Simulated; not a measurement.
Computed with an electronic-structure code (plane waves, PAW, 600 eV cutoff): PBE, scalar-relativistic, no spin polarisation, Γ-centred 6×6×6 mesh, 0.05 eV Gaussian smearing. The datasets are the program's generated set soft_2.

A crystal of composition XCl, relaxed at this level of theory, gives this pattern between 10° and 80°.

Cu Kα1 powder pattern (kinematic, no thermal factors).
2θ (°) (relative intensity): 21.27 (91), 24.61 (100), 35.08 (80), 41.40 (54), 43.33 (30), 50.46 (14), 55.36 (24), 56.92 (40), 62.94 (30), 67.25 (19), 74.14 (9), 78.17 (19), 79.49 (20)

Task: Which lattice and cell does the pattern come from?

Result: Cubic, space group Fm-3m (No. 225), a = 7.229 Å, b = 7.229 Å, c = 7.229 Å, α = 90.00°, β = 90.00°, γ = 90.00°. The line positions fix the lattice at most, not the space group, and lines under 1 % of the strongest aren't listed; this is the group of the computed cell.

A compound XCl has these computed properties.

| Item | Value |
| --- | --- |
| Band gap | 4.22 eV |
| Smallest direct gap | 4.35 eV |
| Bader charges | X 0.86; Cl -0.86 e |
| Formation energy from the elements (0 K, uncorrected) | -1.93 eV/atom |
| Bulk modulus (Birch–Murnaghan) | 11.7 GPa |
| Pressure derivative B0′ | 5.2 |
| Shear modulus (Hill) | 5.6 GPa |
| Young's modulus | 14.4 GPa |
| Poisson's ratio | 0.29 |
| Elastically stable | yes |

Sites: X on 4b, Cl on 4a.

Task: Which element is X?
A. At
B. Ra
C. Ac
D. Fr

Result: D. X is Fr, so the compound is FrCl.

The structure was built from a prototype; whether the compound forms in it isn't claimed.

Semilocal functionals underestimate band gaps, commonly by a third or more. Spin–orbit coupling, which matters for such heavy elements, is left out.

Wall-clock times with 2 atoms in the input, where recorded: PBE single point (8 runs), 1.5 to 9.6 s each; PBE elastic-constant run, 12 s. They ran on 2 threads of Arm Neoverse V2. Launch command: `dft run input.yaml --threads 2 --pin off --max-ram 3072MiB --backend cpu --events-out ev --progress --plain --runs-dir out`. Each time covers all that its run computed. The hosts were shared, so the times are rough. The program was a development build.
